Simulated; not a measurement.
Given:

MgO:
Space group Fm-3m (No. 225); a = b = c = 4.2544 Å, α = β = γ = 90.00°

```csv
atom,site,symmetry,x,y,z
Mg,4a,m-3m,0.0000,0.0000,0.0000
O,4b,m-3m,0.5000,0.5000,0.5000
```
(The calculation used a cell of 2 atoms; values per cell refer to that cell.)

This is the PBE-relaxed structure.

Task: All from plane-wave PAW PBE, unless another level is named. Give the formation energy from the elements (no fitted shifts).

Result: -2.67 eV/atom.

Task: Give the band gap.

Result: 4.46 eV (direct).

Task: Give the valence-band maximum.

Result: at Γ.

The PBE relaxation kept the symmetry of its start. The references are the lowest solids computed at this level, not always the standard phases (solids in place of the gases).

Potentials: the earlier of the program's two PAW sets.
